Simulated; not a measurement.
PaCl₂ (MoSi2-type structure)

Computed with an electronic-structure code (plane waves, PAW, 420 eV cutoff): PBE, scalar-relativistic, collinear spin, Γ-centred 14×14×14 mesh, 0.05 eV Gaussian smearing. The datasets are the program's generated set soft_2.

```cif
data_structure
_symmetry_space_group_name_H-M 'I4/mmm'
_symmetry_Int_Tables_number 139
_cell_length_a 3.4403
_cell_length_b 3.4403
_cell_length_c 14.0820
_cell_angle_alpha 90.000
_cell_angle_beta 90.000
_cell_angle_gamma 90.000
_cell_volume 166.67
loop_
_atom_site_label
_atom_site_type_symbol
_atom_site_symmetry_multiplicity
_atom_site_Wyckoff_symbol
_atom_site_fract_x
_atom_site_fract_y
_atom_site_fract_z
_atom_site_occupancy
Pa1 Pa 2 a 0.00000 0.00000 0.00000 1
Cl1 Cl 4 e 0.00000 0.00000 0.38336 1
```

The start was a prototype's sites filled with these elements, not a measured cell.

Magnetic state: ferromagnetic, site spin moments Pa 1.37 μB.

Problem. Which orbitals carry the states at the Fermi level, and how many states are there?

Solution. Within 0.1 eV of it: Pa 5f 84 %, Pa 6d 11 % (shares among the projected shells). The density of states at the Fermi level is about 4 states/eV per cell, averaged over 0.3 eV.

Density of states (tetrahedra, averaged over 0.4 eV; states/eV per cell of 3 atoms; energy in eV from the Fermi level; projections on Löwdin-orthogonalised atomic orbitals, summed over sites):

| E | total | Cl 3p | Pa 5f up | Pa 5f down | Pa 6d up | Pa 6d down |
| --- | --- | --- | --- | --- | --- | --- |
| -6.45 | 5.1 | 4.3 | 0.1 | 0.1 | 0.2 | 0.2 |
| -6.05 | 3.0 | 2.6 | 0.0 | 0.0 | 0.1 | 0.1 |
| -5.65 | 5.6 | 5.0 | 0.1 | 0.1 | 0.2 | 0.1 |
| -5.25 | 7.2 | 6.6 | 0.1 | 0.1 | 0.1 | 0.1 |
| -4.85 | 0.0 | 0.0 | 0.0 | 0.0 | 0.0 | 0.0 |
| -4.45 | 0.0 | 0.0 | 0.0 | 0.0 | 0.0 | 0.0 |
| -4.05 | 0.0 | 0.0 | 0.0 | 0.0 | 0.0 | 0.0 |
| -3.65 | 0.0 | 0.0 | 0.0 | 0.0 | 0.0 | 0.0 |
| -3.25 | 0.0 | 0.0 | 0.0 | 0.0 | 0.0 | 0.0 |
| -2.85 | 0.0 | 0.0 | 0.0 | 0.0 | 0.0 | 0.0 |
| -2.45 | 0.1 | 0.0 | 0.0 | 0.0 | 0.1 | 0.0 |
| -2.05 | 0.2 | 0.0 | 0.0 | 0.0 | 0.1 | 0.0 |
| -1.65 | 0.3 | 0.0 | 0.0 | 0.0 | 0.2 | 0.1 |
| -1.25 | 0.9 | 0.1 | 0.1 | 0.0 | 0.6 | 0.1 |
| -0.85 | 0.8 | 0.0 | 0.2 | 0.0 | 0.3 | 0.2 |
| -0.45 | 3.0 | 0.1 | 1.8 | 0.1 | 0.4 | 0.5 |
| -0.05 | 3.9 | 0.1 | 3.0 | 0.2 | 0.2 | 0.3 |
| 0.35 | 6.9 | 0.2 | 4.3 | 1.4 | 0.3 | 0.5 |
| 0.75 | 10.0 | 0.3 | 4.6 | 4.3 | 0.2 | 0.4 |
| 1.15 | 9.0 | 0.2 | 2.2 | 5.5 | 0.6 | 0.4 |
| 1.55 | 3.8 | 0.2 | 0.2 | 2.8 | 0.2 | 0.2 |
| 1.95 | 3.3 | 0.2 | 0.1 | 1.6 | 0.4 | 0.5 |
| 2.35 | 3.1 | 0.3 | 0.1 | 0.3 | 1.3 | 0.4 |
| 2.75 | 4.3 | 0.5 | 0.1 | 0.2 | 1.3 | 1.3 |
| 3.15 | 4.2 | 0.6 | 0.1 | 0.2 | 1.1 | 1.4 |
| 3.55 | 2.7 | 0.4 | 0.1 | 0.1 | 0.7 | 0.8 |
| 3.95 | 2.5 | 0.3 | 0.0 | 0.1 | 0.6 | 0.9 |

Semilocal functionals without a Hubbard U often give a metal, as here, for f-electron compounds that are insulators. No spin–orbit coupling, a notable omission for heavy elements. Site moments are of spin, integrated over atomic spheres. The structure is built of weakly bound layers, and this functional has no dispersion term, so their spacing and all that hangs on it (volume, the soft elastic constants, low modes, dielectric constants) are poorly given. No antiparallel order was tried.

Time and hardware: the run behind this (3 atoms in its input, 2 SCF iterations) needed 3.2 min of wall time on 2 threads (processor not recorded). The program was a development build.
